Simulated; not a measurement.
# From formation energies to a reaction energy: BeCd2S2

All numbers below come from DFT PBE, scalar-relativistic, plane waves, PAW. Settings: cutoff 420 eV, Γ-centred meshes spaced at most about 0.3 Å⁻¹, and about 0.25 Å⁻¹ or finer for metals (2π included), Gaussian smearing. No spin polarisation.

The zero of energy is the elements' standard structures at the same level; no fitted shifts are applied.

Temperature and zero-point effects are left out. Weakly bound directions are ill-defined at this level, which has no dispersion term (BeCd2S2 P6_3/mmc). The reference form of S is held partly by dispersion forces, which this level lacks.

A trial structure of BeCd2S2 (reached from: Tm2NiAs2 type (P6_3/mmc); relaxed: space group P6_3/mmc (No. 194), a = 3.541 Å, c = 24.039 Å) has a formation energy of -0.184 eV/atom. At its composition the lowest mixture among the elements and 4 reference phases computed alike (others may be missing) consists of these:

| phase | source | ΔE_f (eV/atom) |
| --- | --- | --- |
| Cd (solid) | element | -0.006 |
| BeS (F-43m) | COD | -1.070 |
| CdS (P6_3mc) | COD | -0.660 |

The lowest database cell of Cd (-0.006) lies slightly below the reference, hence the non-zero entry.

Q: Write the balanced decomposition and find its energy per atom, per formula unit and per mole of formula units.

A: Balancing Be, Cd and S gives BeCd2S2 → Cd + BeS + CdS. The left side holds 5 atoms, and the products take 1/5 (Cd), 2/5 (BeS) and 2/5 (CdS) of them. The mixture therefore lies at 1/5 × (-0.006) + 2/5 × (-1.070) + 2/5 × (-0.660) = -0.693 eV/atom. The reaction energy is -0.693 − (-0.184) = -0.509 eV/atom. Times 5 atoms that is -2.545 eV per BeCd2S2, and times 96.485 it is -246 kJ per mole of BeCd2S2. Decomposition is downhill, so the trial structure is unstable against this mixture.
